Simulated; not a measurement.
TiO (rock salt, Fm-3m) at seven volumes, plane-wave PAW PBEsol, scaled uniformly. One row is withheld.

| V (Å³/atom) | P (GPa) |
|---|---|
| 8.571 | 28.94 |
| 8.854 | 17.66 |
| 9.136 | 8.11 |
| 9.419 | 0.00 |
| 9.701 | -6.87 |
| 9.984 | -12.71 |
| 10.267 | ? |

Question: Fit the shown pressures and predict the withheld one.

Answer: P = (3/2)B₀(x^(7/2) − x^(5/2))[1 + (3/4)(B′ − 4)(x − 1)] with x = (V₀/V)^(2/3). Least squares on the six rows gives V₀ = 9.419 Å³/atom, B₀ = 248 GPa, B′ = 4.46. At V = 10.267, x = 0.9441 and P = -17.65 GPa. The run itself gave -17.67 GPa.

The workflow started from an entry of the Crystallography Open Database (COD), which files this formula under 2 space groups. Its standing as an ambient phase is unchecked. Symmetry was held in the PBEsol relaxation; of distortions, only those at the zone centre were tested. The run is not spin-polarised.

Potentials: the later of the program's two PAW sets.
